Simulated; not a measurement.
Y:
```cif
data_Y2
_chemical_formula_sum 'Y2'
_space_group_name_H-M_alt 'P 1'
_space_group_IT_number 1
_cell_length_a 4.88833
_cell_length_b 4.88833
_cell_length_c 4.88833
_cell_angle_alpha 60.000
_cell_angle_beta 60.000
_cell_angle_gamma 60.000
loop_
_space_group_symop_operation_xyz
  'x, y, z'
loop_
_atom_site_label
_atom_site_type_symbol
_atom_site_fract_x
_atom_site_fract_y
_atom_site_fract_z
_atom_site_occupancy
Y1 Y 0.00000 0.00000 0.00000 1
Y2 Y 0.25000 0.25000 0.25000 1
```

A property workflow with r²SCAN in a plane-wave PAW code, all on one shared machine, so costs are rough. They are CPU times relative to one bare SCF run on the 10×10×10 mesh, and much of their spread comes from the meshes listed.

```json
[
 {"step": "first relaxation (coarse mesh)", "k-mesh, cutoff": "8×8×8, 500 eV", "relative cost": "(withheld)"},
 {"step": "final relaxation", "k-mesh, cutoff": "10×10×10, 500 eV", "relative cost": "3"},
 {"step": "SCF, bands and DOS", "k-mesh, cutoff": "10×10×10, 500 eV", "relative cost": "4"},
 {"step": "SCF and bands with spin–orbit coupling", "k-mesh, cutoff": "8×8×8, 500 eV", "relative cost": "8"},
 {"step": "elastic tensor (finite strains)", "k-mesh, cutoff": "21×21×21, 500 eV", "relative cost": "(withheld)"},
 {"step": "Bader charges", "k-mesh, cutoff": "10×10×10, 500 eV", "relative cost": "(withheld)"},
 {"step": "six volumes for the equation of state", "k-mesh, cutoff": "10×10×10, 500 eV", "relative cost": "6"}
]
```

Q: Estimate the withheld costs.

A: 
- Bader charges, relative cost: 3
- first relaxation (coarse mesh), relative cost: 5
- elastic tensor (finite strains), relative cost: 200

The first relaxation (coarser mesh, looser tolerances) ended -0.99 % from the final volume.

Space group Fd-3m (diamond). The start of the workflow was typed in or built on a structure type; neither database checked (COD, Materials Project) lists it. It is not the phase usual at ambient conditions (space group No. 194). The r²SCAN relaxation kept the symmetry of its start. At this level the phase is mechanically unstable. No spin polarisation was allowed. As this level gives no gap, shear constants depend on the k-mesh and smearing (Fermi–Dirac, 0.1 eV here). Spin–orbit coupling is left out wherever it is not named.

Potentials: the later of the program's two PAW sets.
